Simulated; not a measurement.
ZrP4Si2:
```yaml
crystal:
  lattice:
    - [3.61201, 0.00000, 0.00000]
    - [-1.80601, 3.12809, 0.00000]
    - [0.00000, 0.00000, 45.00000]
  atoms:
    - { symbol: P, position: [0.33333, 0.66667, 0.39429] }
    - { symbol: Si, position: [0.66667, 0.33333, 0.41571] }
    - { symbol: P, position: [0.66667, 0.33333, 0.46508] }
    - { symbol: Zr, position: [0.00000, 0.00000, 0.50000] }
    - { symbol: P, position: [0.33333, 0.66667, 0.53492] }
    - { symbol: Si, position: [0.33333, 0.66667, 0.58429] }
    - { symbol: P, position: [0.66667, 0.33333, 0.60571] }
```
The layer is periodic in x and y and isolated along z.

Relaxed with PBE. Special points in fractions of this cell's reciprocal vectors: Γ (0.000, 0.000, 0.000); M (0.500, 0.000, 0.000); K (0.333, 0.333, 0.000).

**Question.** List the band energies nearest the Fermi level at these points for plane-wave PAW PBE with spin–orbit coupling.

**Answer.** In eV from the Fermi level; about four levels below and three above (degenerate sets whole), none deeper than 8.9 eV; points with the same levels are listed once.

| k | below | above |
|---|---|---|
| Γ | -1.57 -1.57 -1.47 -1.47 | 0.35 0.35 0.72 0.72 |
| M | -0.41 -0.41 -0.29 -0.29 | 0.94 0.94 1.11 1.11 |
| K | -1.73 -1.73 -1.72 -1.72 | 1.61 1.61 1.66 1.66 |

Space group P-3m1 (MA2Z4 (octahedral core, outer Z over the far inner Z)-type). The layer was typed in or built on a layer type; whether it exists free-standing was not checked. The cell was relaxed with PBE under the symmetry of its start; whether a distortion lowers the energy is not shown. The run is not spin-polarised. It gives a metal: bands cross the Fermi level away from the points listed, so the table's levels don't show a band gap.

Potentials: the later of the program's two PAW sets.
